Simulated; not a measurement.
Input file for the program:

Input:
```yaml
crystal:
  lattice:
    - [5.0680133876, -4.0352328585, 0.0]
    - [5.0680133876, 4.0352328585, 0.0]
    - [0.0, 0.0, 8.1724845848]
  atoms:
    - { symbol: Si, position: [0.6496458632, 0.0950659898, 0.5559962558] }
    - { symbol: Si, position: [0.3503541368, 0.9049340102, 0.4440037442] }
    - { symbol: Si, position: [0.8503541368, 0.4049340102, 0.0559962558] }
    - { symbol: Si, position: [0.1496458632, 0.5950659898, 0.9440037442] }
    - { symbol: Si, position: [0.0950659898, 0.6496458632, 0.4440037442] }
    - { symbol: Si, position: [0.9049340102, 0.3503541368, 0.5559962558] }
    - { symbol: Si, position: [0.4049340102, 0.8503541368, 0.9440037442] }
    - { symbol: Si, position: [0.5950659898, 0.1496458632, 0.0559962558] }
    - { symbol: Si, position: [0.0760980816, 0.17767319, 0.2752337142] }
    - { symbol: Si, position: [0.9239019184, 0.82232681, 0.7247662858] }
    - { symbol: Si, position: [0.4239019184, 0.32232681, 0.7752337142] }
    - { symbol: Si, position: [0.5760980816, 0.67767319, 0.2247662858] }
    - { symbol: Si, position: [0.17767319, 0.0760980816, 0.7247662858] }
    - { symbol: Si, position: [0.82232681, 0.9239019184, 0.2752337142] }
    - { symbol: Si, position: [0.32232681, 0.4239019184, 0.2247662858] }
    - { symbol: Si, position: [0.67767319, 0.5760980816, 0.7752337142] }
    - { symbol: Ru, position: [0.285187532, 0.285187532, 0.5] }
    - { symbol: Ru, position: [0.714812468, 0.714812468, 0.5] }
    - { symbol: Ru, position: [0.214812468, 0.214812468, 0.0] }
    - { symbol: Ru, position: [0.785187532, 0.785187532, 0.0] }
    - { symbol: Ru, position: [0.6887133111, 0.3112866889, 0.3171462928] }
    - { symbol: Ru, position: [0.3112866889, 0.6887133111, 0.6828537072] }
    - { symbol: Ru, position: [0.8112866889, 0.1887133111, 0.8171462928] }
    - { symbol: Ru, position: [0.1887133111, 0.8112866889, 0.1828537072] }
kpoints:
  mp_grid: { grid: [5, 5, 4] }
hamiltonian:
  xc: r2scan
  pseudopotentials: { kind: paw }
scf:
  occupations: { method: gaussian, width: 0.01 }
relax:
  f_tol: 0.01
  max_steps: 60
  cell: { stress_tol: 0.015 }
output: { eigenvalues: true }
```

Output (shortened):

```
Pseudopotential: Si, paw, valence charge 4
Pseudopotential: Ru, paw, valence charge 16
Functional definition: r2SCAN
Crystal: 24 atoms, lattice volume = 334.265 Å³
Basis set: ecut = 500 eV, 8441 PW (Γ), exchange–correlation on 192×192×240 points (64 copies of the dense FFT grid, shifted against one another)
Bands: 120, of which v1, the nominal top of the filled ones, is band 96 counted from 1 (95 counted from 0)
Symmetry: 8 space group operations
Space group: Cmce (ITA 64), of the structure as read, at distance tolerance 6.9e-5 Å
k-points: 27 of 100
SCF iter   1: F=—  HF=-57363.954794 eV  |F-HF|=—  |Δ(HF+E_count)|=         —  Δρ=9.43e-3  dr2=2.21e-1  dr2_τ=2.76e-1  ethr=1.77e-3  ⟨swp⟩=7.3  Hψ=13432  notcnv=0  defer=126
preconditioner: auto → Resta (q_TF=auto, 2.487 Å⁻¹)
SCF iter   2: F=—  HF=-57364.294451 eV  |F-HF|=—  |Δ(HF+E_count)|=   3.40e-1  Δρ=6.20e-3  dr2=8.86e-2  dr2_τ=4.93e-3  ethr=1.15e-4  ⟨swp⟩=2.0  Hψ=5641  notcnv=0  defer=462
SCF iter   3: F=—  HF=-57364.296845 eV  |F-HF|=—  |Δ(HF+E_count)|=   2.39e-3  Δρ=3.23e-3  dr2=5.02e-2  dr2_τ=4.05e-3  ethr=4.61e-5  ⟨swp⟩=2.1  Hψ=4298  notcnv=0  defer=462
SCF iter   4: F=—  HF=-57364.293764 eV  |F-HF|=—  |Δ(HF+E_count)|=   3.08e-3  Δρ=1.00e-3  dr2=4.36e-3  dr2_τ=5.53e-4  ethr=2.61e-5  ⟨swp⟩=2.0  Hψ=4044  notcnv=0  defer=462
SCF iter   5: F=—  HF=-57364.293395 eV  |F-HF|=—  |Δ(HF+E_count)|=   3.69e-4  Δρ=3.60e-4  dr2=5.33e-4  dr2_τ=6.74e-5  ethr=2.27e-6  ⟨swp⟩=2.0  Hψ=4413  notcnv=0  defer=462
SCF iter   6: F=—  HF=-57364.293408 eV  |F-HF|=—  |Δ(HF+E_count)|=   1.31e-5  Δρ=1.17e-4  dr2=5.18e-5  dr2_τ=1.26e-6  ethr=2.78e-7  ⟨swp⟩=2.0  Hψ=5169  notcnv=0  defer=462
SCF iter   7: F=—  HF=-57364.293704 eV  |F-HF|=—  |Δ(HF+E_count)|=   2.96e-4  Δρ=3.24e-5  dr2=4.70e-6  dr2_τ=1.19e-7  ethr=2.70e-8  ⟨swp⟩=2.2  Hψ=4721  notcnv=0  defer=462
SCF iter   8: F=—  HF=-57364.293705 eV  |F-HF|=—  |Δ(HF+E_count)|=   6.04e-7  Δρ=5.50e-6  dr2=1.55e-7  dr2_τ=1.10e-8  ethr=2.45e-9  ⟨swp⟩=2.0  Hψ=4373  notcnv=0  defer=462
SCF iter   9: F=-57364.293705 eV  HF=-57364.293705 eV  |F-HF|=2.09e-9  |Δ(HF+E_count)|=   4.49e-9  Δρ=1.34e-6  dr2=5.53e-9  dr2_τ=1.01e-9  ethr=5.21e-11  ⟨swp⟩=13.2  Hψ=16026  notcnv=0
SCF 1 converged in 9 iterations: F = -57364.293705 eV  dr2 = 5.53e-9
relax step   1: F+E_penalty+E_count = -57364.29370504 eV  Δ(F+E_penalty+E_count) = +0.000e0 eV  max|allowed force component| = 4.629e-3 eV/Å  Δτ_max = 0.0000 Å  P = +0.022 GPa  Ω = 334.265 Å³  (9 SCF iters, dr2 threshold 1.00e-7 eV, accepted)
Crystal: 24 atoms, lattice volume = 334.322 Å³
iter 1 solved again at ethr=5.69e-9 eV; its pass at ethr=3.10e-3 eV (dr2=1.09e-5 eV) is discarded
SCF iter   1: F=—  HF=-57364.293615 eV  |F-HF|=—  |Δ(HF+E_count)|=         —  Δρ=7.66e-5  dr2=1.06e-5  dr2_τ=1.71e-4  ethr=5.69e-9  ⟨swp⟩=2.4  Hψ=12249  notcnv=0
preconditioner: auto → Resta (q_TF=auto, 2.487 Å⁻¹)
SCF iter   2: F=—  HF=-57364.293705 eV  |F-HF|=—  |Δ(HF+E_count)|=   9.04e-5  Δρ=4.25e-5  dr2=3.02e-6  dr2_τ=2.96e-7  ethr=5.50e-9  ⟨swp⟩=2.0  Hψ=5832  notcnv=0
SCF iter   3: F=—  HF=-57364.293706 eV  |F-HF|=—  |Δ(HF+E_count)|=   4.08e-7  Δρ=1.86e-5  dr2=6.83e-7  dr2_τ=9.01e-8  ethr=1.57e-9  ⟨swp⟩=2.9  Hψ=5612  notcnv=0
SCF iter   4: F=—  HF=-57364.293706 eV  |F-HF|=—  |Δ(HF+E_count)|=   1.45e-7  Δρ=5.25e-6  dr2=1.58e-7  dr2_τ=1.84e-8  ethr=3.56e-10  ⟨swp⟩=2.3  Hψ=5007  notcnv=0
SCF iter   5: F=—  HF=-57364.293706 eV  |F-HF|=—  |Δ(HF+E_count)|=   1.08e-8  Δρ=3.09e-6  dr2=5.71e-8  dr2_τ=5.89e-9  ethr=8.23e-11  ⟨swp⟩=2.1  Hψ=4463  notcnv=0
SCF iter   6: F=-57364.293706 eV  HF=-57364.293706 eV  |F-HF|=5.02e-10  |Δ(HF+E_count)|=   4.82e-9  Δρ=8.39e-7  dr2=2.50e-9  dr2_τ=3.09e-10  ethr=1.52e-12  ⟨swp⟩=5.1  Hψ=13441  notcnv=0
SCF 2 converged in 6 iterations: F = -57364.293706 eV  dr2 = 2.50e-9
relax step   2: F+E_penalty+E_count = -57364.29370588 eV  Δ(F+E_penalty+E_count) = -8.427e-7 eV  max|allowed force component| = 2.955e-3 eV/Å  Δτ_max = 0.0005 Å  P = -0.001 GPa  Ω = 334.322 Å³  energy of the carried Pulay correction = -1.458e-5 eV  (6 SCF …
Crystal: 24 atoms, lattice volume = 334.322 Å³
iter 1 solved again at ethr=6.19e-7 eV; its pass at ethr=3.10e-3 eV (dr2=1.19e-3 eV) is discarded
SCF iter   1: F=—  HF=-57364.293441 eV  |F-HF|=—  |Δ(HF+E_count)|=         —  Δρ=1.53e-6  dr2=4.96e-9  dr2_τ=1.26e-9  ethr=6.19e-7  ⟨swp⟩=5.7  Hψ=23461  notcnv=0
preconditioner: auto → Resta (q_TF=auto, 2.487 Å⁻¹)
SCF iter   2: F=—  HF=-57364.293720 eV  |F-HF|=—  |Δ(HF+E_count)|=   2.79e-4  Δρ=9.73e-7  dr2=3.33e-9  dr2_τ=9.33e-10  ethr=2.59e-12  ⟨swp⟩=4.5  Hψ=10844  notcnv=0
SCF iter   3: F=—  HF=-57364.293720 eV  |F-HF|=—  |Δ(HF+E_count)|=  2.18e-11  Δρ=6.63e-7  dr2=1.39e-9  dr2_τ=1.00e-10  ethr=1.73e-12  ⟨swp⟩=1.1  Hψ=3242  notcnv=0
SCF iter   4: F=—  HF=-57364.293720 eV  |F-HF|=—  |Δ(HF+E_count)|=  2.91e-10  Δρ=3.11e-7  dr2=3.08e-10  dr2_τ=8.77e-11  ethr=1.00e-12  ⟨swp⟩=2.0  Hψ=4951  notcnv=0
SCF iter   5: F=—  HF=-57364.293720 eV  |F-HF|=—  |Δ(HF+E_count)|=  4.37e-11  Δρ=2.30e-7  dr2=1.26e-10  dr2_τ=2.79e-11  ethr=1.00e-12  ⟨swp⟩=1.0  Hψ=3240  notcnv=0
SCF iter   6: F=—  HF=-57364.293720 eV  |F-HF|=—  |Δ(HF+E_count)|=  7.28e-12  Δρ=1.55e-7  dr2=4.19e-11  dr2_τ=6.32e-12  ethr=1.00e-12  ⟨swp⟩=1.0  Hψ=3240  notcnv=0
SCF iter   7: F=-57364.293720 eV  HF=-57364.293720 eV  |F-HF|=1.46e-11  |Δ(HF+E_count)|=  2.91e-11  Δρ=3.62e-8  dr2=2.34e-12  dr2_τ=4.39e-13  ethr=1.00e-12  ⟨swp⟩=6.3  Hψ=13676  notcnv=0
SCF 3 converged in 7 iterations: F = -57364.293720 eV  dr2 = 2.34e-12
relax step   3: F+E_penalty+E_count = -57364.29372010 eV  Δ(F+E_penalty+E_count) = -1.422e-5 eV  max|allowed force component| = 2.957e-3 eV/Å  Δτ_max = 0.0000 Å  P = -0.001 GPa  Ω = 334.322 Å³  stress off target by 7.32e-3 GPa  SCF on the basis re-selected at …
basis re-selected at this cell: Δ(F+E_penalty+E_count) = -1.422e-5 eV, ΔP = +0.000 GPa vs the last step
the relaxation is at rest under the 8 symmetry operations that the run kept from its start: a minimum is not shown …
SCF converged after 7 iterations
Free energy (F): -57364.293720 eV
Harris-Foulkes:  -57364.293720 eV  (|F-HF|=1.46e-11)
Internal energy: -57364.293720 eV  (E = F + TS)
E sigma→0 (E₀):  -57364.293720 eV
Fermi energy:    15.175959 eV
--- Per-component energies (eV) ---
  E_band       = -1112.609102
  E_kinetic    = 4830.445992
  E_local      = -16574.401785  (includes V_loc(G=0)·N_el)
  E_nonlocal   = 3118.032929
  E_hartree    = 6089.130896
  E_xc         = -2329.360551
  E_vxc        = -2983.287495  (∫ρ·V_xc dr)
  E_paw        = -36143.697127  (= ΣΔE_a)
  E_vpaw       = -1868.643869  (= ΣTr[D̂ρ^β])
  E_aug_tail   = 0.000606  (compensation charges beyond the density's cutoff)
  E_vtau       = 186.982670  (kinetic-family band-sum trace: ∫τ·v_τ [+ j·A + Jᵃ·Aᵃ] dr)
  E_ewald      = -16350.734108
  E_core_change = -3.710573  (= ΣΔE_core)
  E_smearing   =  0.000000  (= −TS)
  E_closure    =  0.000000  (closes the sum)
  Σ components = -57364.293720   (vs F -57364.293720, Δ=0.00e0)
  [band-id]    e_kinetic+e_local+e_nonlocal+2·e_hartree+e_vxc+e_vpaw+e_augmentation_tail+e_vtau = -1112.609160   (vs E_band -1112.609102, Δ=-5.80e-5)
--- Forces (eV/Å), atoms counted from 1 ---
  atom   1  Si    -0.00061717    -0.00036318    -0.00151753
  atom   2  Si     0.00061717     0.00036318     0.00151753
  atom   3  Si     0.00061717     0.00036318    -0.00151753
  atom   4  Si    -0.00061717    -0.00036318     0.00151753
  atom   5  Si    -0.00061717     0.00036318     0.00151753
  atom   6  Si     0.00061717    -0.00036318    -0.00151753
  atom   7  Si     0.00061717    -0.00036318     0.00151753
  atom   8  Si    -0.00061717     0.00036318    -0.00151753
  atom   9  Si    -0.00026414    -0.00026149     0.00078502
  atom  10  Si     0.00026414     0.00026149    -0.00078502
  atom  11  Si     0.00026414     0.00026149     0.00078502
  atom  12  Si    -0.00026414    -0.00026149    -0.00078502
  atom  13  Si    -0.00026414     0.00026149    -0.00078502
  atom  14  Si     0.00026414    -0.00026149     0.00078502
  atom  15  Si     0.00026414    -0.00026149    -0.00078502
  atom  16  Si    -0.00026414     0.00026149     0.00078502
  atom  17  Ru     0.00280302     0.00000000     0.00000000
  atom  18  Ru    -0.00280302     0.00000000     0.00000000
  atom  19  Ru    -0.00280302     0.00000000     0.00000000
  atom  20  Ru     0.00280302     0.00000000     0.00000000
  atom  21  Ru     0.00000000     0.00291370     0.00295738
  atom  22  Ru     0.00000000    -0.00291370    -0.00295738
  atom  23  Ru     0.00000000    -0.00291370     0.00295738
  atom  24  Ru     0.00000000     0.00291370    -0.00295738
  max |Σ_I F_I| component: 1.91e-17 eV/Å
--- Stress (GPa, compression-positive) ---
       -0.007319       0.000000       0.000000
        0.000000       0.003026       0.000000
        0.000000       0.000000       0.000587
  P = ⅓ Tr σ = -0.0012 GPa (-0.012 kbar)
--- Band table (eV; the first three rows and the last of 27) ---
  k-point 0: bands = ["-60.0951", "-60.0949", "-60.0941", "-60.0939", "-60.0438", "-60.0438", "-60.0431", "-60.0429", "-29.5452", "-29.5442", "-29.5409", "-29.5396", "-29.5147", "-29.5090", "-29.5084", "-29.5080", "-29.3718", "-29.3694", "-29.3644", …
  k-point 1: bands = ["-60.0951", "-60.0949", "-60.0940", "-60.0939", "-60.0438", "-60.0438", "-60.0431", "-60.0430", "-29.5446", "-29.5435", "-29.5416", "-29.5403", "-29.5140", "-29.5102", "-29.5082", "-29.5076", "-29.3715", "-29.3697", "-29.3640", …
  k-point 2: bands = ["-60.0950", "-60.0950", "-60.0940", "-60.0940", "-60.0438", "-60.0438", "-60.0430", "-60.0430", "-29.5431", "-29.5431", "-29.5419", "-29.5419", "-29.5123", "-29.5123", "-29.5078", "-29.5078", "-29.3706", "-29.3706", "-29.3629", …
  k-point 26: bands = ["-60.0948", "-60.0948", "-60.0942", "-60.0942", "-60.0438", "-60.0438", "-60.0431", "-60.0431", "-29.5471", "-29.5471", "-29.5395", "-29.5395", "-29.5115", "-29.5115", "-29.5068", "-29.5068", "-29.3705", "-29.3705", "-29.3605", …
--- Relaxed structure (2 steps of the walk, 2 accepted, 1 SCFs on fresh bases) ---
  F+E_penalty+E_count = -57364.29372010 eV   max|allowed force component| = 2.957e-3 eV/Å   (the final SCF, on the basis selected at the relaxed cell)
  cell:  # Å, volume = 334.3220 Å³
    - [5.0687299010749625, -4.035326864725981, 0.0]
    - [5.0687299010749625, 4.035326864725981, 0.0]
    - [0.0, 0.0, 8.172541554019269]
  atoms:
    - { symbol: Si, position: [0.649618520943155, 0.0950693276819149, 0.5559371940864265] }
    - { symbol: Si, position: [0.35038147905684514, 0.9049306723180852, 0.44406280591357356] }
    - { symbol: Si, position: [0.8503814790568451, 0.4049306723180852, 0.055937194086426445] }
    - { symbol: Si, position: [0.14961852094315503, 0.5950693276819148, 0.9440628059135736] }
    - { symbol: Si, position: [0.0950693276819149, 0.649618520943155, 0.44406280591357356] }
    - { symbol: Si, position: [0.9049306723180852, 0.35038147905684514, 0.5559371940864265] }
    - { symbol: Si, position: [0.4049306723180852, 0.8503814790568451, 0.9440628059135736] }
    - { symbol: Si, position: [0.5950693276819148, 0.14961852094315503, 0.055937194086426445] }
    - { symbol: Si, position: [0.07612192690306407, 0.17766756960787966, 0.2752240298265169] }
    - { symbol: Si, position: [0.923878073096936, 0.8223324303921205, 0.7247759701734832] }
    - { symbol: Si, position: [0.423878073096936, 0.3223324303921204, 0.7752240298265168] }
    - { symbol: Si, position: [0.5761219269030641, 0.6776675696078797, 0.22477597017348314] }
    - { symbol: Si, position: [0.17766756960787966, 0.07612192690306407, 0.7247759701734832] }
    - { symbol: Si, position: [0.8223324303921205, 0.923878073096936, 0.2752240298265169] }
    - { symbol: Si, position: [0.3223324303921204, 0.423878073096936, 0.22477597017348314] }
    - { symbol: Si, position: [0.6776675696078797, 0.5761219269030641, 0.7752240298265168] }
    - { symbol: Ru, position: [0.285156470331296, 0.285156470331296, 0.5] }
    - { symbol: Ru, position: [0.714843529668704, 0.714843529668704, 0.5] }
    - { symbol: Ru, position: [0.21484352966870404, 0.21484352966870404, 0.0] }
    - { symbol: Ru, position: [0.785156470331296, 0.785156470331296, 0.0] }
    - { symbol: Ru, position: [0.688726875463171, 0.311273124536829, 0.3170885217564029] }
    - { symbol: Ru, position: [0.311273124536829, 0.688726875463171, 0.6829114782435972] }
    - { symbol: Ru, position: [0.811273124536829, 0.18872687546317096, 0.8170885217564029] }
    - { symbol: Ru, position: [0.18872687546317096, 0.811273124536829, 0.18291147824359716] }
```

Cost: roughly 8 core-minutes on shared cores.

The workflow started from a Materials Project entry (that database holds measured and hypothetical structures alike); the Crystallography Open Database copy checked does not list it. Its standing as an ambient phase is unchecked. The cell was relaxed with r²SCAN under the symmetry of its start; whether a distortion lowers the energy is not shown. The run is not spin-polarised. Spin–orbit coupling is left out wherever it is not named.

Potentials: the later of the program's two PAW sets.

The program is a plane-wave DFT code.
